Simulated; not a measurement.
K₂HgO₂ (space group I4/mmm)

```
K2HgO2
1.0
   -1.94514     1.94514     6.93242
    1.94514    -1.94514     6.93242
    1.94514     1.94514    -6.93242
K Hg O
2 1 2
Direct
  0.66948   0.66948   0.00000
  0.33052   0.33052   0.00000
  0.00000   0.00000   0.00000
  0.85852   0.85852   0.00000
  0.14148   0.14148   0.00000
```

The slice is a (001) plane (indices of the conventional cell) through the point (0.331, 0.331, 0.000) (fractional), spanned by u = [101] and v = [011] in vectors of this cell: u (3.89 Å) and v (3.89 Å, at 90° to u). It covers one period; positions are fractions (u, v).

Computed with PBEsol (plane waves to 420 eV, PAW, scalar-relativistic). k mesh 12×12×12. Near the nuclei the fields are pseudised (PAW); where an atom keeps semicore shells as valence, they peak there. K2HgO2 was relaxed with its symmetry unable to fall. Spin-orbit coupling is left out, though Hg is heavy.

Sketch the electrostatic potential energy of an electron, from the cell's mean on this plane as a map.


```
|xxxxx  :=*#%%%#*=:  xxxx|
|xxxxx  :+*#%%%#*+:  xxxx|
|xxxx   =*#%%@%%#*=   xxx|
|xxx   -+#%@@@@@%#+-   xx|
|     :+*%@@@@@@@%*+:    |
|    -+*%%@@@@@@@%%*+-   |
|.::=+*%%@@@%%%@@@%%*+=::|
|==+*#%%@@%#xxx#%@@%%#*+=|
|***#%@@@%xxxxxxx%@@@%#**|
|###%@@@@#xxxxxxx#@@@@%##|
|#%%%@@@%xxxxxxxxx%@@@%%%|
|%%%@@@@%xxxxxxxxx%@@@@%%|
|#%%%@@@%xxxxxxxxx%@@@%%%|
|###%@@@@#xxxxxxx#@@@@%##|
|***#%@@@%xxxxxxx%@@@%#**|
|==+*#%%@@%#xxx#%@@%%#*+=|
|.::=+*%%@@@%%%@@@%%*+=::|
|    -+*%%@@@@@@@%%*+-   |
|     :+*%@@@@@@@%*+:    |
|xxx   -+#%@@@@@%#+-   xx|
|xxxx   =*#%%@%%#*=   xxx|
|xxxxx  :+*#%%%#*+:  xxxx|
|xxxxx  :=*#%%%#*=:  xxxx|
|xxxxx  .=*##%##*=.  xxxx|
```
Scale: ten equal steps from -1.00 (start of ' ') to 7.31 (end of '@'), in the order ' .:-=+*#%@'. Values: electrostatic potential energy of an electron, from the cell's mean, in eV. The map has 24 points along u (one character each, u = 0 at the left) and 24 along v (v = 0 in the bottom row). Points within 0.8 Å of a nucleus are blanked (x), as the pseudised field means little there. Values under -1 eV are set to -1. The zero, the cell's mean, hangs on the PAW cores.
